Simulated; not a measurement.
Y3Mg2TiS8: a run for the field gradients

```yaml
crystal:
  lattice:
    - [3.9085744827, 2.2566165297, 6.2480687011]
    - [-3.9085744827, 2.2566165297, 6.2480687011]
    - [0.0, -4.5132330594, 6.2480687011]
  atoms:
    - { symbol: "Y", position: [0.0, 0.5, 0.5] }
    - { symbol: "Y", position: [0.5, 0.5, 0.0] }
    - { symbol: "Y", position: [0.5, 0.0, 0.5] }
    - { symbol: Mg, position: [0.875415, 0.875415, 0.875415] }
    - { symbol: Mg, position: [0.124585, 0.124585, 0.124585] }
    - { symbol: Ti, position: [0.5, 0.5, 0.5], spin: 1.0 }
    - { symbol: S, position: [0.26795, 0.7332025, 0.7332025] }
    - { symbol: S, position: [0.2667975, 0.2667975, 0.73205] }
    - { symbol: S, position: [0.2543, 0.2543, 0.2543] }
    - { symbol: S, position: [0.2667975, 0.73205, 0.2667975] }
    - { symbol: S, position: [0.7457, 0.7457, 0.7457] }
    - { symbol: S, position: [0.7332025, 0.26795, 0.7332025] }
    - { symbol: S, position: [0.73205, 0.2667975, 0.2667975] }
    - { symbol: S, position: [0.7332025, 0.7332025, 0.26795] }
magnetization:
  spin_polarized: true
  spin_orbit: true
kpoints:
  mp_grid: { grid: [5, 5, 5] }
scf:
  occupations: { method: fermi_dirac, width: 0.05 }
  max_iter: 100
hamiltonian:
  xc: pbe
  pseudopotentials: { kind: nc }
output:
  forces: true
  stress: true
  populations: true
  efg:
    quadrupole_moments_barn: { Mg: 0.1994, Ti: 0.247, S: -0.0694 }
    contact_densities: true
```

```sh
dft run input.yaml --threads 1 --pin off --max-ram 3072MiB --backend cpu --events-out ev --progress --plain --runs-dir out
```

**Question.** What happens when this input is run?

**Answer.** The input was rejected before any iteration. The input holds spin-orbit coupling on scalar files. The program says:

```
Error: 3 input errors — fix all and re-run
  1. inconsistent input (magnetization.spin_orbit, magnetization.noncollinear): true requires noncollinear: true — spin–orbit coupling acts on 2-spinor wavefunctions; set both flags
  2. inconsistent input (magnetization.spin_orbit, hamiltonian.pseudopotentials.kind): true requires a fully-relativistic hamiltonian.pseudopotentials.kind (nc_fr or paw_fr), or kind: all_electron without datasets and paw, which then solves Dirac's equation on LAPW. paw_fr resolves this project's PAW files (source: dft) by j as it reads them
```

Against a sound input the change was `magnetization`: {spin_polarized: true} → {spin_polarized: true, spin_orbit: true}; `hamiltonian.pseudopotentials`: {kind: paw} → {kind: nc}; `scf.max_iter`: not typed → 100.

With the sound settings the run converges and gives V_zz (10²¹ V/m²) Y 1.73 (η 0.96), Mg 0.19 (η 0.00), Ti -4.57 (η 0.00), S7 3.85 (η 0.42), S9 2.58 (η 0.00); a site carries the number of its first atom in the input. The run finds no gap above 0.1 eV (a metal, or nearly one), so the gradients can move by 10 % or more with the k-mesh. Without spin–orbit coupling (the program notes it for Y) the gradients can shift by some per cent, and by up to a factor of two, as the program warns. Semilocal functionals can leave a metal where correlation in the d or f shell opens a gap in the real compound, and that would change the values at and beside Ti. All moments are parallel here, as the start or the cell imposes; many such compounds order antiparallel, where fields and spin densities carried over to other atoms largely cancel. The magnetic order is the one that the run reached from its start moments, not necessarily the measured one (the real compound may not order at all).
